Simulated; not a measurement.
Consider the following.

SiO₂:
```cif
data_O4Si2
_chemical_formula_sum 'Si2 O4'
_space_group_name_H-M_alt 'P 1'
_space_group_IT_number 1
_cell_length_a 2.82544
_cell_length_b 2.82544
_cell_length_c 8.18843
_cell_angle_alpha 90.000
_cell_angle_beta 90.000
_cell_angle_gamma 90.000
loop_
_space_group_symop_operation_xyz
  'x, y, z'
loop_
_atom_site_label
_atom_site_type_symbol
_atom_site_fract_x
_atom_site_fract_y
_atom_site_fract_z
_atom_site_occupancy
Si1 Si 0.00000 0.00000 0.00000 1
Si2 Si 0.50000 0.50000 0.50000 1
O1 O 0.00000 0.50000 0.10205 1
O2 O 0.00000 0.50000 0.60205 1
O3 O 0.50000 0.00000 0.39795 1
O4 O 0.50000 0.00000 0.89795 1
```

This is the r²SCAN-relaxed structure.

Task: All from r²SCAN (plane waves, PAW), unless another level is named. Give the Bader charges.

Result: Si +3.33, O -1.66 e.

Space group P4_2/nmc. A made-up cell: these elements were put on the sites of a structure type; neither database checked (COD, Materials Project) lists it. It is not the phase usual at ambient conditions (space group No. 92, 152, 154). The cell was relaxed with r²SCAN under the symmetry of its start; its stability against distortions is not shown here.

Potentials: the later of the program's two PAW sets.
